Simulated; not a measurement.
YN in space group P4/nmm (No. 129; Y on 2c, N on 2a), the unnamed program at the PBEsol level (PAW), all energies at zero smearing, with the estimated change up to a 700 eV cutoff added, with one set of potentials and settings (totals compare only within such a set). Cell of 4 atoms (2 Y, 2 N): -8352.533 eV.

```csv
element,reference phase,E (eV/atom)
Y,"P6_3/mmc, 2 atoms in the cell",-3795.0735
N,"P2_13, 8 atoms in the cell",-378.4882
```

Formation energy per atom, worked out: (-8352.533 − 2×(-3795.0735) − 2×(-378.4882))/4 = -1.352 eV/atom (-130 kJ per mol of atoms), at 0 K, without zero-point energy or fitted corrections.

A made-up cell: these elements were put on the sites of a structure type; neither database checked (COD, Materials Project) lists it. COD files the formula under space group No. 225, so this cell is another polymorph or a model. Its standing as an ambient phase is unchecked. Symmetry was held in the PBEsol relaxation; its stability against distortions is not shown here. No spin polarisation was allowed. The references are the lowest solids computed at this level, not always the standard phases (solids in place of the gases).

Potentials: the later of the program's two PAW sets.
